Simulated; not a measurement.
Starting cell, SnTe (rock salt):

```
CELL_PARAMETERS angstrom
      0.00000     3.20443     3.20443
      3.20443     0.00000     3.20443
      3.20443     3.20443     0.00000
ATOMIC_POSITIONS crystal
  Te 0.00000 0.00000 0.00000
  Sn 0.50000 0.50000 0.50000
```

In each cell atom 1 (Te, nearest neighbour Sn at 3.204 Å; its periodic images, 4.5 Å or more away, move with it) moves by s·(1.000, 0.000, 0.000) (along Cartesian x), the rest being held.

These are PBE (plane waves to 420 eV, PAW, scalar-relativistic) values and carry that method's errors. k mesh 7×7×7 (Γ-centred), Fermi-Dirac smearing 0.05 eV. E stands for the smeared free energy. SnTe was relaxed with its symmetry unable to fall. Spin-orbit coupling is left out, though Te is heavy. The zero of ΔE is the undisplaced structure.

Successive frames, forces in eV/Å:

```json
[
 {"frame": "s = 0.640 Å", "ΔE (meV/cell)": "496.4", "F on Te1": "(-2.977, 0.000, 0.000)", "F on Sn2": "(2.977, 0.000, 0.000)"},
 {"frame": "s = 0.512 Å", "ΔE (meV/cell)": "209.4", "F on Te1": "(-1.603, 0.000, 0.000)", "F on Sn2": "(1.603, 0.000, 0.000)"},
 {"frame": "s = 0.384 Å", "ΔE (meV/cell)": "65.2", "F on Te1": "(-0.720, 0.000, 0.000)", "F on Sn2": "(0.720, 0.000, 0.000)"},
 {"frame": "s = 0.256 Å", "ΔE (meV/cell)": "9.4", "F on Te1": "(-0.208, 0.000, 0.000)", "F on Sn2": "(0.208, 0.000, 0.000)"}
]
```

**Question.** What are the energy and the forces in the next frame, s = 0.128 Å?

**Answer.** ΔE (meV/cell) = -1.2.

```tsv
atom	Fx	Fy	Fz
Te1	-0.002	0.000	0.000
Sn2	0.002	0.000	0.000
```

(For displaced atoms, the force is minus the slope of the energy, and its curvature is a force constant, which sets phonon frequencies.)
